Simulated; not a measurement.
**From formation energies to a reaction energy: Zn2CdSe**

Method: DFT PBE, scalar-relativistic, plane waves, PAW. Settings: cutoff 420 eV, Γ-centred meshes spaced at most about 0.3 Å⁻¹, and about 0.25 Å⁻¹ or finer for metals (2π included), Gaussian smearing. No spin polarisation.

Formation energies are uncorrected and refer to the elements' standard structures at the same level.

Temperature and zero-point effects are left out. The reference form of Se is held partly by dispersion forces, which this level lacks.

A trial structure of Zn2CdSe (reached from: Mn2SbTe type (P-6m2); relaxed: space group P-6m2 (No. 187), a = 3.750 Å, c = 6.982 Å) has a formation energy of -0.059 eV/atom. At its composition the lowest mixture among the elements and 9 reference phases computed alike (others may be missing) consists of these:

| phase | source | ΔE_f (eV/atom) |
| --- | --- | --- |
| Zn (solid) | element | -0.004 |
| Cd (solid) | element | -0.006 |
| ZnSe (F-43m) | Materials Project | -0.713 |

The lowest database cells of Zn (-0.004) and Cd (-0.006) lie slightly below the reference, hence the non-zero entries.

Task: Write the balanced decomposition and find its energy per atom, per formula unit and per mole of formula units.

Result: Balancing Zn, Cd and Se gives Zn2CdSe → Zn + Cd + ZnSe. The left side holds 4 atoms, and the products take 1/4 (Zn), 1/4 (Cd) and 2/4 (ZnSe) of them. The mixture therefore lies at 1/4 × (-0.004) + 1/4 × (-0.006) + 2/4 × (-0.713) = -0.359 eV/atom. The reaction energy is -0.359 − (-0.059) = -0.300 eV/atom. Times 4 atoms that is -1.200 eV per Zn2CdSe, and times 96.485 it is -116 kJ per mole of Zn2CdSe. Decomposition is downhill, so the trial structure is unstable against this mixture.
